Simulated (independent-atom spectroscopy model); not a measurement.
## X-ray reflectivity of Cu / GaN

Model calculation of the specular X-ray reflectivity by Parratt recursion with Névot-Croce roughness and Henke factors; no beam divergence or background; θ is the grazing angle of incidence, not 2θ. Photon energy 8047.8 eV; layers from the top.

```
layer  density (g/cm³)  thickness (nm)  roughness of its top (nm)
   Cu             7.72            2.52                       0.84
  GaN             6.15       substrate                       0.25
```

```csv
θ (°),log₁₀ R
0.1,-0.01
0.15,-0.01
0.2,-0.01
0.25,-0.02
0.3,-0.04
0.35,-0.46
0.4,-1.00
0.45,-1.32
0.5,-1.57
0.55,-1.78
0.6,-1.96
0.65,-2.13
0.7,-2.29
0.75,-2.45
0.8,-2.60
0.85,-2.74
0.9,-2.89
0.95,-3.03
1,-3.18
1.05,-3.33
1.1,-3.49
1.15,-3.64
1.2,-3.81
1.25,-3.98
1.3,-4.16
1.35,-4.35
1.4,-4.56
1.45,-4.78
1.5,-5.03
1.55,-5.30
1.6,-5.62
1.65,-5.99
1.7,-6.41
1.75,-6.71
1.8,-6.62
1.85,-6.40
1.9,-6.24
1.95,-6.13
2,-6.06
2.05,-6.02
2.1,-6.01
2.15,-6.01
2.2,-6.02
2.25,-6.04
2.3,-6.08
2.35,-6.12
2.4,-6.16
2.45,-6.21
2.5,-6.26
2.55,-6.32
```

The reflectivity stays below one half from 0.35° on. Away from its ends the grid shows 1 minimum deeper than 0.02 in log₁₀ R, and log₁₀ R is -6.3 at 2.55°.
